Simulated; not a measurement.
The relaxed structure here is a generated cell of La: the first start was made by placing the elements on the sites of a structure type, and the end was not matched to a known phase here, so it may be hypothetical. Known forms of La include space group No. 194.

The end point of a relaxation of La. Space group Pmma (No. 51). All values below come from PBE (plane waves to 420 eV, PAW, scalar-relativistic).

```cif
data_La16
_chemical_formula_sum 'La16'
_space_group_name_H-M_alt 'P 1'
_space_group_IT_number 1
_cell_length_a 13.20799
_cell_length_b 6.78367
_cell_length_c 6.53638
_cell_angle_alpha 90.000
_cell_angle_beta 90.000
_cell_angle_gamma 90.000
loop_
_space_group_symop_operation_xyz
  'x, y, z'
loop_
_atom_site_label
_atom_site_type_symbol
_atom_site_fract_x
_atom_site_fract_y
_atom_site_fract_z
_atom_site_occupancy
La1 La 0.12837 0.00000 0.46687 1
La2 La 0.62837 0.00000 0.53313 1
La3 La 0.37163 0.00000 0.46687 1
La4 La 0.87163 0.00000 0.53313 1
La5 La 0.96976 0.50000 0.24687 1
La6 La 0.53024 0.50000 0.24687 1
La7 La 0.03024 0.50000 0.75313 1
La8 La 0.46976 0.50000 0.75313 1
La9 La 0.25000 0.23178 0.96574 1
La10 La 0.75000 0.23178 0.03426 1
La11 La 0.25000 0.76822 0.96574 1
La12 La 0.75000 0.76822 0.03426 1
La13 La 0.00000 0.00000 0.00000 1
La14 La 0.50000 0.00000 0.00000 1
La15 La 0.25000 0.50000 0.38979 1
La16 La 0.75000 0.50000 0.61021 1
```

```json
{
  "volume_per_atom": "36.60 Å³",
  "band_gap": "no gap (metallic)",
  "Density of states at the Fermi level": "about 1.6 states/eV/atom (0.05 eV Fermi–Dirac broadening, 4×7×7 k-mesh)",
  "shortest_distances": "La–La 3.14 Å",
  "k-mesh": "4×7×7"
}
```

The run was done without spin polarisation, so magnetic order was not tested.

The run could not lose the symmetry of its start, so the end can be a saddle point.

It was reached from a disturbed copy of a Pm-3n (No. 223) cell, against which it lies -0.01 eV/atom.
